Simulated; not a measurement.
With the unnamed program at the PBE level (PAW), NbO$_{2}$ in the tetragonal phase (I4_1/a; Nb on 16f, O on 16f, O on 16f) relaxes to a = 9.721 Å, c = 6.043 Å. Its formation energy from the elements is -2.52 eV/atom, with no fitted shifts.

The Kohn–Sham gap is 0.25 eV (indirect). The valence maximum lies at N and the conduction minimum at Γ.

The first step of the workflow began from a Materials Project structure, measured or hypothetical; the Crystallography Open Database files this formula in space group No. 88, but the cells were not matched. Its standing as an ambient phase is unchecked. Symmetry was held in the PBE relaxation; its stability against distortions is not shown here. No spin polarisation was allowed. The references are the lowest solids computed at this level, not always the standard phases (solids in place of the gases). Spin–orbit coupling is left out wherever it is not named.

Potentials: the later of the program's two PAW sets.
